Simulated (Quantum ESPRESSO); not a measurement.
```
CELL_PARAMETERS angstrom
      5.70867     0.00000     0.00000
      0.00000     5.70867     0.00000
      0.00000     0.00000     5.70867
ATOMIC_POSITIONS crystal
  Cs 0.00000 0.00000 0.00000
  Ca 0.50000 0.50000 0.50000
  Br 0.50000 0.00000 0.50000
  Br 0.00000 0.50000 0.50000
  Br 0.50000 0.50000 0.00000
```
The geometry is a computed Materials Project entry, not a measured one. It is CsCaBr3 in Pm-3m; whether this form has been observed was not checked. Stability against distortions was not tested.

A lattice sum over point charges, one formal value an element (Cs +1, Ca +2, Br -1), with no Sternheimer factor, costs far less than a self-consistent run. Taken along the main axis of each site's self-consistent tensor, it gives:

| site | V along that axis, point charges (a.u.) |
|---|---|
| Br (atoms 3, 4, 5) | 0.034 |

Question: How do the values of the PAW reconstruction of the field gradient on a scalar-relativistic PBE ground state (a modified build of Quantum ESPRESSO, JTH datasets) compare?

Answer: 
| site | Vzz, PAW (a.u.) | PAW over point charges |
|---|---|---|
| Br | 0.943 | 28 |
  Cores are frozen. Against all-electron runs on small test molecules, this scheme's |Vzz| missed by −5 % on Br.
